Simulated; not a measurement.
## Stress against strain in Tl

```yaml
crystal:
  lattice:
    - [3.45600, 0.00000, 0.00000]
    - [-1.72800, 2.99298, 0.00000]
    - [0.00000, 0.00000, 5.52500]
  atoms:
    - { symbol: Tl, position: [0.33333, 0.66667, 0.25000] }
    - { symbol: Tl, position: [0.66667, 0.33333, 0.75000] }
```

Atoms are numbered in the order listed.

The cell is a measured one (Crystallography Open Database entry 9008519); the temperature and pressure of the measurement aren't taken into account, and nothing was relaxed.

Spin–orbit coupling is left out, though it moves levels of the heavy atoms by tenths of an eV or more.

Level of theory: DFT, LDA, all-electron LAPW, scalar-relativistic.

Settings: a Γ-centred 11×11×6 k mesh, Fermi–Dirac smearing of 0.05 eV, basis error target 0.5 meV/atom, no spin polarisation.

The strain is applied along the Cartesian axes of the cell as listed (the other components stay zero). Fractional coordinates are held (clamped ions).

σ is the change of stress from the unstrained cell, whose pressure is -1.77 GPa (positive in compression); in σ tension is positive, so slopes are stress–strain coefficients at that pressure. In a metal the k mesh adds noise.

Only quantities that a quadratic follows smoothly over the whole series are listed; rougher ones are left out.

```tsv
εzz	σzz (GPa)	σxx (GPa)
-0.0200	-1.25	-0.62
0.0000	0.00	0.00
0.0100	0.58	0.26
0.0200	1.16	0.46
```

Problem. Fit the series and read off the stiffness at zero strain.

Solution. Least-squares fits y = p0 + p1 x + p2 x² to the rows give σzz (GPa): p1 = 60.2, p2 = -100; σxx (GPa): p1 = 27.1, p2 = -210. So C33 = 60 GPa and C13 = 27 GPa, for these axes.

Problem. One run, at εzz = -0.0100, is withheld. Predict its row.

Solution. The fits give -0.62, -0.29; the run gave -0.60, -0.30.

Run times: 5 timed runs behind this (inputs of 2 atoms) took 13 to 51 s of wall time each (median 13 s), on one thread of Arm Neoverse V2 or Intel Xeon 6975P-C (Granite Rapids). Launch command: `dft run input.yaml --threads 1 --pin off --max-ram 3072MiB --backend cpu --events-out ev --progress --plain --runs-dir out`. The hosts were shared, and the program was a development build.
